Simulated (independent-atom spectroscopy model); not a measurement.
X-ray reflectivity of InP / NiO / GaAs

Calculated: specular X-ray reflectivity by Parratt recursion with Névot-Croce roughness and Henke factors; no beam divergence or background; θ is the grazing angle of incidence, not 2θ. Photon energy 17479.3 eV; layers from the top.

```
layer  density (g/cm³)  thickness (nm)  roughness of its top (nm)
  InP             4.46            20.9                       0.54
  NiO             6.02            26.1                       0.86
 GaAs             5.32       substrate                       0.75
```

```csv
θ (°),log₁₀ R
0.06,-0.01
0.07,-0.01
0.08,-0.01
0.09,-0.02
0.1,-0.02
0.11,-0.03
0.12,-0.04
0.13,-0.06
0.14,-0.17
0.15,-0.58
0.16,-0.25
0.17,-0.61
0.18,-1.29
0.19,-1.60
0.2,-2.58
0.21,-1.64
0.22,-1.74
0.23,-1.82
0.24,-1.67
0.25,-1.82
0.26,-2.46
0.27,-3.11
0.28,-2.71
0.29,-2.89
0.3,-2.67
0.31,-2.32
0.32,-2.30
0.33,-2.58
0.34,-2.99
0.35,-3.04
0.36,-3.17
0.37,-3.80
0.38,-3.39
0.39,-2.95
0.4,-2.91
0.41,-3.12
0.42,-3.27
0.43,-3.24
0.44,-3.36
0.45,-3.88
```

The reflectivity stays below one half from 0.17° on. Away from its ends the grid shows 7 minima deeper than 0.02 in log₁₀ R, and log₁₀ R is -3.9 at 0.45°.
